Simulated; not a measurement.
Polymorphs of SiO2, each relaxed with DFT-PBE with PAW potentials:

A: P4_12_12
a = 5.0821 Å, b = 5.0821 Å, c = 7.0964 Å, α = 90.00°, β = 90.00°, γ = 90.00°

| atom | site | symmetry | x | y | z |
|---|---|---|---|---|---|
| Si | 4a | ..2 | 0.2941 | 0.2941 | 0.0000 |
| O | 8b | 1 | 0.2411 | 0.0940 | 0.1745 |

B: rutile (P4_2/mnm)
a = b = 4.2357 Å, c = 2.6900 Å, α = β = γ = 90.00°

```csv
atom,site,symmetry,x,y,z
Si,2a,m.mm,0.0000,0.0000,0.0000
O,4f,m.2m,0.3070,0.3070,0.0000
```

C: P3_121
a = b = 5.021 Å, c = 5.510 Å, α = β = 90.00°, γ = 120.00°

```tsv
atom	site	symmetry	x	y	z
Si	3a	.2.	0.5234	0.5234	0.0000
O	6c	1	0.4145	0.2557	0.2054
```

### Question
Order them by energy per atom at 0 K (lowest first) at the level PBE.

### Answer
A (+0 meV/atom), C (+7 meV/atom), B (+196 meV/atom)

### Question
Give each one's gap.

### Answer
A 5.52 eV; B 5.05 eV; C 5.68 eV.

Not the usual ambient phase: A (α-cristobalite, metastable) and B (stishovite, a high-pressure phase). The stable phase at ambient conditions is C (α-quartz), which PBE here puts slightly above A. All cells were relaxed under the symmetry of their starts (and spin orders); stability against distortions was not tested throughout.

Energies hold the estimated change up to a 700 eV cutoff; steps of a few meV lie near the error of the meshes.

Potentials: the earlier of the program's two PAW sets.
